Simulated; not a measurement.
## PaRh2, relaxed from a MoPt2-type start to space group I4/mmm (read at 0.02 Å)

Computed with an electronic-structure code (plane waves, PAW, 420 eV cutoff): LDA, scalar-relativistic, collinear spin, 12×12×12 k-mesh, Gaussian smearing of 0.05 eV; PAW files: the program's generated set soft_2.

```cif
data_structure
_symmetry_space_group_name_H-M 'P 1'
_symmetry_Int_Tables_number 1
_cell_length_a 4.8841
_cell_length_b 4.8841
_cell_length_c 4.8841
_cell_angle_alpha 138.016
_cell_angle_beta 138.016
_cell_angle_gamma 60.878
_cell_volume 51.56
loop_
_atom_site_label
_atom_site_type_symbol
_atom_site_fract_x
_atom_site_fract_y
_atom_site_fract_z
_atom_site_occupancy
Pa1 Pa 0.00000 0.00000 0.00000 1
Rh1 Rh 0.66333 0.66333 0.00000 1
Rh2 Rh 0.33667 0.33667 0.00000 1
```

The cell came from substitution into a structure type; no database entry of this phase was matched, which doesn't show that none exists.

Magnetic state: non-magnetic, site spin moments none.

The cell is relaxed to zero pressure at this level.

Path: Γ–X–P–N–Γ–M–S | S0–Γ | X–R | G–M, with Γ = (0.000, 0.000, 0.000), X = (0.000, 0.000, 0.500), P = (0.250, 0.250, 0.250), N = (0.000, 0.500, 0.000), M = (0.500, 0.500, -0.500), S = (0.293, 0.707, -0.293), S0 = (-0.293, 0.293, 0.293), R = (-0.086, 0.086, 0.500), G = (0.500, 0.500, -0.086) in reciprocal vectors of the calculation's cell.

Q: Is it a metal or an insulator, and if it has a gap, where are the band edges on this path?

A: A metal: bands cross the Fermi level.

Levels between -3 and 2 eV from the Fermi level at the path's named points (both spins alike):
```tsv
point	below E_F (eV)	above E_F (eV)
Γ	-2.43 -2.43 -2.40 -2.40 -2.08 -1.87 -0.95	0.10 0.99 0.99 1.51 1.92 1.92
X	-2.56 -1.78 -1.68 -1.56 -1.43 -1.39 -1.27	0.23 0.61 0.80 1.10 1.25 1.48 1.81
P	-2.59 -2.59 -2.49 -1.83 -1.44 -1.28 -1.26	0.26 0.26 0.47 0.76 0.76 1.24 1.35 1.35 1.48
N	-2.67 -2.67 -2.16 -1.17 -1.04 -0.25	0.95 1.22 1.27 1.67 1.69 1.82 1.97
M	-2.63 -2.00 -2.00 -1.96 -0.57	1.04 1.04 1.60 1.62 1.63 1.69 1.69
S and S0	-1.83 -1.58 -1.45 -1.32 -0.88	0.21 0.37 1.34 1.45 1.53 1.76 1.88 1.96
R and G	-2.65 -2.26 -1.95 -1.77 -1.42 -1.21 -0.71	0.49 0.77 0.84 1.13 1.36 1.41 1.80
```

The calculation's cell holds 47 valence electrons, an odd number. Without magnetic order each band takes two, so one stays part-filled and the crystal must be a metal. (Only strong correlation, outside this picture, could make a Mott insulator of it.)

Spin–orbit coupling, which matters for such heavy elements, is left out. The run wasn't fully tested for a lower electronic state. The starting moments died out; a magnetic state reached from other starts isn't excluded.

Run time: the run behind this (3 atoms in its input, 2 SCF iterations) took 40 s of wall time on 4 threads (processor not recorded). The program was a development build.
